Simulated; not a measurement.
CaB6:
```yaml
crystal:
  lattice:
    - [4.13537, 0.00000, 0.00000]
    - [0.00000, 4.13537, 0.00000]
    - [0.00000, 0.00000, 4.13537]
  atoms:
    - { symbol: Ca, position: [0.50000, 0.50000, 0.50000] }
    - { symbol: B, position: [0.00000, 0.00000, 0.29739] }
    - { symbol: B, position: [0.00000, 0.00000, 0.70261] }
    - { symbol: B, position: [0.29739, 0.00000, 0.00000] }
    - { symbol: B, position: [0.70261, 0.00000, 0.00000] }
    - { symbol: B, position: [0.00000, 0.29739, 0.00000] }
    - { symbol: B, position: [0.00000, 0.70261, 0.00000] }
```

This is the HSE06-relaxed structure.

Task: All from the unnamed program at the HSE06 level (PAW), unless another level is named. Give the band gap.

Result: 0.42 eV (direct).

Task: Give the valence-band maximum.

Result: at X.

Space group Pm-3m. Symmetry was held in the HSE06 relaxation. The hybrid was solved on a coarse mesh, the path and, where they were found, the r²SCAN edge points; its band edges are the extreme levels among these.

Potentials: the later of the program's two PAW sets.
